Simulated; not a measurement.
Relaxed NbN (rock salt):

```
NbN
1.0
    0.00000     2.20579     2.20579
    2.20579     0.00000     2.20579
    2.20579     2.20579     0.00000
N Nb
1 1
Direct
  0.00000   0.00000   0.00000
  0.50000   0.50000   0.50000
```

Scan: atom 2 (Nb, nearest neighbour N at 2.206 Å; its periodic images, 3.1 Å or more away, move with it) is displaced along Cartesian z, direction (0.000, 0.000, 1.000) in Cartesian axes, by s. The other atoms stay.

All values below come from r2SCAN (plane waves to 500 eV, PAW, scalar-relativistic). k mesh 15×15×15 (Γ-centred), Fermi-Dirac smearing 0.05 eV. E stands for the smeared free energy. With partly filled bands, energies and forces of such displacements shift with the k mesh and the smearing. NbN is run without spin polarisation. NbN was relaxed with its symmetry unable to fall. The PAW data are the program's earlier set. This is a high-temperature form of NbN. The zero of ΔE is the undisplaced structure. The last digit holds for this mesh only.

```json
[
 {"s (Å)": "-0.440", "ΔE (meV/cell)": "withheld"},
 {"s (Å)": "-0.352", "ΔE (meV/cell)": "591.9"},
 {"s (Å)": "-0.264", "ΔE (meV/cell)": "293.4"},
 {"s (Å)": "-0.176", "ΔE (meV/cell)": "120.8"},
 {"s (Å)": "-0.088", "ΔE (meV/cell)": "27.2"},
 {"s (Å)": "0.000", "ΔE (meV/cell)": "0.0"},
 {"s (Å)": "0.088", "ΔE (meV/cell)": "27.2"},
 {"s (Å)": "0.176", "ΔE (meV/cell)": "120.8"},
 {"s (Å)": "0.264", "ΔE (meV/cell)": "293.4"},
 {"s (Å)": "0.352", "ΔE (meV/cell)": "591.9"},
 {"s (Å)": "0.440", "ΔE (meV/cell)": "withheld"}
]
```

Question: Fit an even polynomial form (powers 2, 4, 6) to the given rows and predict ΔE at s = 0.440.

Answer: Least squares on the 9 given rows: ΔE = (3647)·s² + (6829)·s⁴ + (18480)·s⁶, in meV/cell with s in Å; root-mean-square residual 0.78 meV/cell. At 0.440 the fit gives 1096.1 meV/cell; the calculation gives 1076.6 meV/cell, so the extrapolation is off by 19.5 (+1.8 %). The quadratic term alone would give 706.1 meV/cell.

(For displaced atoms, the force is minus the slope of the energy, and its curvature is a force constant, which sets phonon frequencies.)
